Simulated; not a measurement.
A starting guess for CaO:

```
CELL_PARAMETERS angstrom
      0.00000     2.59382     2.59382
      2.59382     0.00000     2.59382
      2.59382     2.59382     0.00000
ATOMIC_POSITIONS crystal
  Ca 0.00000 0.00000 0.00000
  O  0.25000 0.25000 0.25000
```

Task: What pressure does plane-wave PAW PBE find here?

Result: 2.6 GPa.

Task: Cell and atoms are relaxed under the start's symmetry. What changes?

Result: The volume grows by 3.3 % and the energy changes by -5 meV/atom; space group F-43m. Structure at the end of this first relaxation, on an 8×8×8 k-mesh:
```
CELL_PARAMETERS angstrom
      0.00000     2.62175     2.62175
      2.62175     0.00000     2.62175
      2.62175     2.62175     0.00000
ATOMIC_POSITIONS crystal
  Ca 0.00000 0.00000 0.00000
  O  0.25000 0.25000 0.25000
```

The start of the workflow was typed in or built on a structure type; neither database checked (COD, Materials Project) lists it. It is not the phase usual at ambient conditions (space group No. 225). Symmetry was held in the PBE relaxation; its stability against distortions is not shown here.

Potentials: the later of the program's two PAW sets.
